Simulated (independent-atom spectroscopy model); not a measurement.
## Electron backscattering and penetration of MgTiInS₄

Material: MgTiInS₄, density 3.453 g/cm³ (from a DFT-relaxed cell). Simulated by single-scattering Monte Carlo in a thick homogeneous target (6000 tracks per energy, so values carry statistical noise): Dirac partial-wave elastic cross sections of free atoms and continuous slowing down by the Joy-Luo formula, without straggling or secondary electrons. Tracks are followed down to 3 % of the beam energy or 100 eV, whichever is larger.

Beam tilt 0° from the normal.

| beam (keV) | backscatter coefficient | mean exit energy / beam energy | depth holding 99 % of tracks (nm) | median deposition depth (nm) | radius holding 90 % of exits (nm) |
| --- | --- | --- | --- | --- | --- |
| 7 | 0.27 | 0.67 | 460 | 150 | 250 |
| 15 | 0.26 | 0.68 | 1600 | 530 | 920 |
| 20 | 0.28 | 0.68 | 2600 | 840 | 1500 |

Run: 1.5 s of CPU time on 1 thread of Intel(R) Xeon(R) Processor @ 2.60GHz (shared host), peak memory 0.87 GiB.
